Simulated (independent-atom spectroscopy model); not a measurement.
**Data sheet for NaLi₃H₈N₄ from an independent-atom model**

Density 1.171 g/cm³ (from a DFT-relaxed cell); formula mass 108 g/mol; mass fractions Na 21.3 %, Li 19.3 %, H 7.5 %, N 51.9 %.

**Neutron scattering length density.** Computed from tabulated neutron scattering lengths and cross sections; absorption goes as the wavelength, and magnetic scattering is left out.

Wavelength 1.798 Å, hydrogen as deuterium at the same cell volume (the density given is that of the natural compound).

* Scattering length density: 5.80 × 10⁻⁶ Å⁻²
* Critical q: 0.0171 Å⁻¹
* Absorption coefficient: 1.43 cm⁻¹
* Incoherent coefficient: 0.149 cm⁻¹
* N × coherent cross section (no crystal structure): 0.600 cm⁻¹
* 1/e length, absorption and incoherent: 6.31 mm
* X-ray scattering length density at Cu Kα (rₑNΣf₁, Henke): 10.4 × 10⁻⁶ Å⁻²

**Ion backscattering.** Simulated ion backscattering from a thin film (Rutherford cross sections with L'Ecuyer screening, mean atomic weights, no energy loss or resonances); ideal resolution, and atoms about as light as the ion give no peak.

Conditions: 1 MeV ⁴He ions, scattering angle 160°.

```tsv
energy (keV)	assignment	relative intensity	kinematic factor	cross section (b/sr)
77	Li	7.5	0.0773	0.0230
319	N	100.0	0.3194	0.230
505	Na	68.3	0.5053	0.628
```
